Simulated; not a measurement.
Input:

CdNi₃N:
```cif
data_CdNNi3
_chemical_formula_sum 'Cd1 Ni3 N1'
_space_group_name_H-M_alt 'Pm-3m'
_space_group_IT_number 221
_space_group_name_Hall '-P 4 2 3'
_cell_length_a 3.85645
_cell_length_b 3.85645
_cell_length_c 3.85645
_cell_angle_alpha 90.000
_cell_angle_beta 90.000
_cell_angle_gamma 90.000
loop_
_atom_site_label
_atom_site_type_symbol
_atom_site_symmetry_multiplicity
_atom_site_Wyckoff_symbol
_atom_site_fract_x
_atom_site_fract_y
_atom_site_fract_z
_atom_site_occupancy
Cd1 Cd 1 a 0.00000 0.00000 0.00000 1
Ni1 Ni 3 c 0.00000 0.50000 0.50000 1
N1 N 1 b 0.50000 0.50000 0.50000 1
```

This is the PBE-relaxed structure.

All from the unnamed program at the PBE level (PAW), unless another level is named. Estimate the electronic character.

metallic (no gap).

Next, the formation energy from the elements (no fitted shifts)?

-0.054 eV/atom.

Predict the density of states at the Fermi level.

0.55 states/eV per atom (mean over ±0.08 eV).

The workflow started from an entry of the Crystallography Open Database (COD). Whether it is the stable phase at ambient conditions was not checked. The cell was relaxed with PBE under the symmetry of its start; its stability against distortions is not shown here. The workflow began spin-polarised and lost its moments. The references are the lowest solids computed at this level, not always the standard phases (solids in place of the gases). Scalar-relativistic: spin–orbit coupling is off unless named, which matters more the heavier the elements.

Potentials: the later of the program's two PAW sets.
